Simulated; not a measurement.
BeSnN$_{2}$:
```cif
data_Be3N6Sn3
_chemical_formula_sum 'Sn3 Be3 N6'
_space_group_name_H-M_alt 'R-3m :H'
_space_group_IT_number 166
_space_group_name_Hall '-R 3 2"'
_cell_length_a 3.29341
_cell_length_b 3.29341
_cell_length_c 15.72121
_cell_angle_alpha 90.000
_cell_angle_beta 90.000
_cell_angle_gamma 120.000
loop_
_atom_site_label
_atom_site_type_symbol
_atom_site_symmetry_multiplicity
_atom_site_Wyckoff_symbol
_atom_site_fract_x
_atom_site_fract_y
_atom_site_fract_z
_atom_site_occupancy
Sn1 Sn 3 b 0.00000 0.00000 0.50000 1
Be1 Be 3 a 0.00000 0.00000 0.00000 1
N1 N 6 c 0.00000 0.00000 0.09689 1
```
(The calculation used a cell of 4 atoms; values per cell refer to that cell.)

This is the r²SCAN-relaxed structure.

### Question
All from DFT-r²SCAN with PAW potentials, unless another level is named. Predict the Bader charges.

### Answer
Sn +2.24, Be +1.70, N -1.97 e.

The start of the workflow was typed in or built on a structure type; neither database checked (COD, Materials Project) lists it. Its standing as an ambient phase is unchecked. The r²SCAN relaxation kept the symmetry of its start; its stability against distortions is not shown here. Spin–orbit coupling is left out wherever it is not named.

Potentials: the earlier of the program's two PAW sets. The files were generated under PBE; for other functionals the program regenerates the frozen cores, and for LDA and PBEsol the local potential too.
